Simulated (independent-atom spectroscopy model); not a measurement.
X-ray reflectivity of SnO₂ / Sn / BN / Pt / Si

Simulated: specular X-ray reflectivity by Parratt recursion with Névot-Croce roughness and Henke factors; no beam divergence or background; θ is the grazing angle of incidence, not 2θ. Photon energy 6930.3 eV; layers from the top.

```tsv
layer	density (g/cm³)	thickness (nm)	roughness of its top (nm)
SnO₂	6.64	12.9	0.88
Sn	6.39	1.74	0.58
BN	1.99	13.3	0.39
Pt	19.51	11.8	0.17
Si	2.33	substrate	0.44
```

(θ (°), log₁₀ R): (0.080, -0.02), (0.110, -0.03), (0.140, -0.04), (0.170, -0.05), (0.200, -0.06), (0.230, -0.07), (0.260, -0.08), (0.290, -0.11), (0.320, -0.18), (0.350, -0.13), (0.380, -0.17), (0.410, -0.25), (0.440, -0.46), (0.470, -1.57), (0.500, -0.60), (0.530, -0.41), (0.560, -0.59), (0.590, -0.68), (0.620, -0.49), (0.650, -0.47), (0.680, -0.66), (0.710, -1.15), (0.740, -1.71), (0.770, -1.83), (0.800, -1.72), (0.830, -1.52), (0.860, -1.55), (0.890, -1.61), (0.920, -1.44), (0.950, -1.34), (0.980, -1.47), (1.010, -1.85), (1.040, -2.55), (1.070, -3.39), (1.100, -3.17), (1.130, -2.54), (1.160, -2.22), (1.190, -2.17), (1.220, -2.25), (1.250, -2.20)

The reflectivity stays below one half from 0.44° on. Away from its ends the grid shows 7 minima deeper than 0.02 in log₁₀ R, and log₁₀ R is -2.2 at 1.25°.
